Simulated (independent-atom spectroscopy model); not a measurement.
Model calculation of the angle-resolved photoelectron peak ratio of a uniform film on a substrate, with effective attenuation lengths from TPP-2M inelastic mean free paths (nominal band gaps) corrected for elastic scattering by the single-scattering albedo, Dirac-Hartree-Slater cross sections, magic-angle geometry in the dipole approximation. Angles are from the surface normal. Film V (5.98 g/cm³) on Si (2.33 g/cm³), photon energy 1253.6 eV, peaks V 2p3/2 (film) and Si 2s (substrate).

Attenuation lengths: 1.18 nm for the film peak in the film, 1.67 nm for the substrate peak in the film and 2.33 nm in the substrate.

Question: The model is R = R∞·[1 − exp(−d/(L_f cos θ))]/exp(−d/(L_s cos θ)), with L_f and L_s the lengths of the film and substrate peaks in the film, and R∞ = 5.148 the ratio of the two bulk signals. How thick is the film?

```
emission angle (°)  film/substrate ratio
                 0                  1.93
                10                  1.96
                20                  2.06
                30                  2.26
                40                  2.58
                45                  2.82
                50                  3.15
                55                  3.58
```

Answer: d = 0.41 nm. At normal emission 1 − exp(−d/L_f) = 0.293 and exp(−d/L_s) = 0.782, which gives R ≈ 1.93.
